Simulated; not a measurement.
With the unnamed program at the PBE level (PAW), TiSiB in the orthorhombic phase (Cmcm; Si on 4c, B on 4c, Ti on 4c) relaxes to a = 3.309 Å, b = 13.270 Å, c = 3.068 Å. Against the elements it lies at -670 meV/atom, with no fitted shifts.

Electronic character: metallic (no gap).

The start of the workflow was typed in or built on a structure type; neither database checked (COD, Materials Project) lists it. Its standing as an ambient phase is unchecked. Symmetry was held in the PBE relaxation; whether a distortion lowers the energy is not shown. No spin polarisation was allowed. The references are the lowest solids computed at this level, not always the standard phases.

Potentials: the later of the program's two PAW sets.
